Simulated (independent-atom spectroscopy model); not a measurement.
Calculated for a thin film: kinematic factor at the mean atomic weight, Rutherford cross section in the laboratory frame with L'Ecuyer screening, area = atoms × cross section. Energy loss, isotope splitting and nuclear resonances are left out, resolution is ideal, and atoms about as light as the ion give no peak. Conditions: 1 MeV ⁴He ions, scattering angle 165°.

Q: Which composition gives this spectrum?

| energy (keV) | relative intensity |
| --- | --- |
| 569 | 2.8 |
| 764 | 11.7 |
| 844 | 100.0 |

In this model the signal per atom, relative to the largest, is 0.114 for the peak at 569, 0.466 for the peak at 764, 1.00 for the peak at 844.

A. Nb₂SiNi₃
B. Nb₄SiNi
C. Nb₆Si₇Ni₁₆
D. Nb₃SiNi₂

A: B. Assignments: 569 Si, 764 Ni, 844 Nb. Intensity over signal per atom gives Si 2.8/0.114 ≈ 25, Ni 11.7/0.466 ≈ 25, Nb 100.0/1.00 ≈ 100, in the ratio 1 : 1 : 4.
